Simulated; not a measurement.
Y2CF2:
```xyz
5
Lattice="3.5739 0.0000 0.0000 -1.7869 3.0951 0.0000 0.0000 0.0000 36.0000" Properties=species:S:1:pos:R:3 pbc="T T F"
F      0.0000     2.0634    15.4562
Y      1.7869     1.0317    16.6278
C      0.0000     0.0000    18.0000
Y      0.0000     2.0634    19.3722
F      1.7869     1.0317    20.5438
```
Free-standing layer in the xy plane with vacuum along z and no interaction between images.

Relaxed with PBE.

Q: All from plane-wave PAW PBE, unless another level is named. Give the ionisation potential (Kohn–Sham).

A: 4.27 eV.

Q: Predict the band gap.

A: 1.14 eV (indirect).

Q: What about the conduction-band minimum?

A: at M.

Space group P-3m1 (M2XT2 MXene (fcc sites)-type). The layer was typed in or built on a layer type; whether it exists free-standing was not checked. The cell was relaxed with PBE under the symmetry of its start; its stability against distortions is not shown here. No spin polarisation was allowed. Scalar-relativistic: spin–orbit coupling is off unless named, which matters more the heavier the elements.

Potentials: the later of the program's two PAW sets.
